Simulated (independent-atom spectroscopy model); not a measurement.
Angle-resolved photoemission from 0.76 nm SiC on SiO₂

Simulated: angle-resolved photoelectron peak ratio of a uniform film on a substrate, with effective attenuation lengths from TPP-2M inelastic mean free paths (nominal band gaps) corrected for elastic scattering by the single-scattering albedo, Dirac-Hartree-Slater cross sections, magic-angle geometry in the dipole approximation. Angles are from the surface normal. Film SiC (2.92 g/cm³) on SiO₂ (2.2 g/cm³), photon energy 5414.7 eV, peaks C 1s (film) and O 1s (substrate).

Attenuation lengths: 8.32 nm for the film peak in the film, 7.97 nm for the substrate peak in the film and 10.6 nm in the substrate.

The ratio is R = R∞·[1 − exp(−d/(L_f cos θ))]/exp(−d/(L_s cos θ)), with L_f and L_s the first two lengths and R∞ = 0.2310 the ratio of the bulk signals, which holds the third.

```tsv
emission angle (°)	film/substrate ratio
0	0.0222
10	0.0225
20	0.0237
30	0.0258
40	0.0294
45	0.0320
50	0.0355
55	0.0402
```
